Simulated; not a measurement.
Input:

Cu₃Pt:
```cif
data_Cu3Pt
_chemical_formula_sum 'Cu3 Pt1'
_space_group_name_H-M_alt 'P 1'
_space_group_IT_number 1
_cell_length_a 3.72823
_cell_length_b 3.72823
_cell_length_c 3.72823
_cell_angle_alpha 90.000
_cell_angle_beta 90.000
_cell_angle_gamma 90.000
loop_
_space_group_symop_operation_xyz
  'x, y, z'
loop_
_atom_site_label
_atom_site_type_symbol
_atom_site_fract_x
_atom_site_fract_y
_atom_site_fract_z
_atom_site_occupancy
Cu1 Cu 0.00000 0.50000 0.50000 1
Cu2 Cu 0.50000 0.00000 0.50000 1
Cu3 Cu 0.50000 0.50000 0.00000 1
Pt1 Pt 0.00000 0.00000 0.00000 1
```

This is the PBE-relaxed structure.

Q: All from PBE (plane waves, PAW), unless another level is named. Give the density of states at the Fermi level.

A: 0.54 states/eV per atom (mean over ±0.08 eV).

Q: And the formation energy from the elements (no fitted shifts)?

A: -13 kJ/mol of atoms.

Q: Next, the gap with spin–orbit coupling?

A: none (metallic).

Space group Pm-3m (Cu3Au type). The workflow started from a Materials Project entry (that database holds measured and hypothetical structures alike); the Crystallography Open Database files this formula in space group No. 221, but the cells were not matched. Its standing as an ambient phase is unchecked. The PBE relaxation kept the symmetry of its start; of distortions, only those at the zone centre were tested. No spin polarisation was allowed. The references are the lowest solids computed at this level, not always the standard phases. Scalar-relativistic: spin–orbit coupling is off unless named, which matters more the heavier the elements.

Potentials: the later of the program's two PAW sets.
